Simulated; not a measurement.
CaF$_{2}$ (fluorite)

```yaml
crystal:
  lattice:
    - [0.00000, 2.71023, 2.71023]
    - [2.71023, 0.00000, 2.71023]
    - [2.71023, 2.71023, 0.00000]
  atoms:
    - { symbol: Ca, position: [0.00000, 0.00000, 0.00000] }
    - { symbol: F, position: [0.75000, 0.75000, 0.75000] }
    - { symbol: F, position: [0.25000, 0.25000, 0.25000] }
```

All values below come from PBEsol (plane waves to 420 eV, PAW, scalar-relativistic). Harmonic phonons by density-functional perturbation theory on a 8×8×8 k mesh, in cm⁻¹; i marks imaginary ones, q is in fractions of the reciprocal vectors of the cell shown, and the three acoustic modes at Γ are left out. The non-analytic (LO-TO) term is not included, so polar modes at Γ have their transverse values. CaF2 was relaxed with its symmetry unable to fall. The relaxation of CaF2 began in Pca2_1 and ended in this group.

Q: Does any mode at Γ come out imaginary?

A: No imaginary mode at Γ; other wave vectors were not tested.

Q: Predict the phonon wavenumbers at Γ.

A: 
| q | wavenumbers (cm⁻¹) |
|---|---|
| Γ | 249 (×3), 319 (×3) |
